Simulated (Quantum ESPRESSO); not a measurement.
## Quadrupole interaction in NaLaS2 (changed cell)

```yaml
crystal:
  lattice:
    - [2.12961, 1.22953, 6.48481]
    - [-2.12961, 1.22953, 6.48481]
    - [0.00000, -2.45906, 6.48481]
  atoms:
    - { symbol: Na, position: [0.50000, 0.50000, 0.50000] }
    - { symbol: La, position: [0.00000, 0.00000, 0.00000] }
    - { symbol: S, position: [0.74545, 0.74545, 0.74545] }
    - { symbol: S, position: [0.25455, 0.25455, 0.25455] }
```
The cell was made here from a computed Materials Project entry: strained by -2 % along the unique axis and by +1 % across it, atoms relaxed (PBE without dispersion, pw.x of a modified build of Quantum ESPRESSO, symmetry kept). The parent is NaLaS2 in R-3m; whether this form has been observed was not checked. Stability against distortions was not tested. The run has no spin polarisation.

Convention: |Vzz| is the largest principal value, η_Q = (Vxx − Vyy)/Vzz, |C_Q| = |eQVzz/h|. Cores are frozen. La had no test against all-electron runs. Spin–orbit coupling is left out, a limit on La.

Quadrupole moments taken as inputs (sizes, barn, from the tables of PySCF and pymatgen): ²³Na 0.104, ¹³⁹La 0.2, ³³S 0.0678.

Question: What do the calculations give at each independent site (field gradients by PBE PAW (JTH datasets; density from pw.x of Quantum ESPRESSO, gradients reconstructed from it by a script), 30 Ha, k-mesh 6×6×6 through Γ)?

Answer: 
```json
[
 {"site": "Na (atom 1)", "site symmetry": "-3m", "Vzz (10²¹ V/m²)": "under 0.2", "η_Q": "–", "∣C_Q∣ (MHz)": "under 0.49 (²³Na)"},
 {"site": "La (atom 2)", "site symmetry": "-3m", "Vzz (10²¹ V/m²)": "6.91", "η_Q": "0.00", "∣C_Q∣ (MHz)": "33.4 (¹³⁹La)"},
 {"site": "S (atoms 3, 4)", "site symmetry": "3m", "Vzz (10²¹ V/m²)": "under 0.2", "η_Q": "–", "∣C_Q∣ (MHz)": "under 0.32 (³³S)"}
]
```
